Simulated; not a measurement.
Input:

Ta2BN:
```yaml
crystal:
  lattice:
    - [1.58013, 0.91229, 5.18288]
    - [-1.58013, 0.91229, 5.18288]
    - [0.00000, -1.82457, 5.18288]
  atoms:
    - { symbol: Ta, position: [0.74762, 0.74762, 0.74762] }
    - { symbol: Ta, position: [0.25238, 0.25238, 0.25238] }
    - { symbol: N, position: [0.50000, 0.50000, 0.50000] }
    - { symbol: B, position: [0.00000, 0.00000, 0.00000] }
```

This is the PBEsol-relaxed structure.

All from PBEsol (plane waves, PAW), unless another level is named. Give the bulk modulus (Birch–Murnaghan fit).

301 GPa.

And the highest zone-centre frequency?

725 cm⁻¹.

Space group R-3m. The start of the workflow was typed in or built on a structure type; neither database checked (COD, Materials Project) lists it. Its standing as an ambient phase is unchecked. The PBEsol relaxation kept the symmetry of its start; whether a distortion lowers the energy is not shown. The run is not spin-polarised. As this level gives no gap, phonon frequencies hold no LO–TO term and depend on the k-mesh and smearing (Fermi–Dirac, 0.1 eV here). Scalar-relativistic: spin–orbit coupling is off unless named, which matters more the heavier the elements.

Potentials: the earlier of the program's two PAW sets. The files were generated under PBE; for other functionals the program regenerates the frozen cores, and for LDA and PBEsol the local potential too.
